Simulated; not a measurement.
K2O (anti-fluorite, space group No. 225), plane-wave PAW LDA. The conduction-band minimum lies at Γ, with 1 equivalent valley. Second derivatives d²E/dk² of the lowest band at one valley (eV·Å²), along Cartesian directions:

```json
[
 {"direction": "[100]", "d²E/dk²": "19.64"},
 {"direction": "[010]", "d²E/dk²": "19.64"},
 {"direction": "[001]", "d²E/dk²": "19.64"},
 {"direction": "[110]", "d²E/dk²": "19.64"},
 {"direction": "[101]", "d²E/dk²": "19.64"},
 {"direction": "[011]", "d²E/dk²": "19.64"}
]
```

Task: Find the principal effective masses, the density-of-states mass and the conductivity mass.

Result: Off-diagonal terms follow from H_xy = H[110] − (H_xx + H_yy)/2, and m*/mₑ = 7.620 eV·Å² over each eigenvalue: 0.39, 0.39, 0.39. One valley's DOS mass (m₁m₂m₃)^(1/3) = 0.39, conductivity mass 3/(Σ 1/mᵢ) = 0.39 mₑ.

Task: What effective density of states Nc follows at 300 K for parabolic valleys?

Result: Nc = 2.509e19 × 1 × (0.39)^(3/2) ≈ 6.1e18 cm⁻³.

Task: With the computed static dielectric constant 7.87 (mean of the diagonal), estimate a hydrogenic donor's binding energy and radius.

Result: E = 13.606 eV × 0.39/7.87² ≈ 86 meV; a = 0.529 Å × ε/m* ≈ 11 Å. Semilocal masses tend to be too small where the gap is.

Space group Fm-3m (anti-fluorite). The LDA relaxation kept the symmetry of its start; phonons on a q-mesh show no instability.

Potentials: the later of the program's two PAW sets.
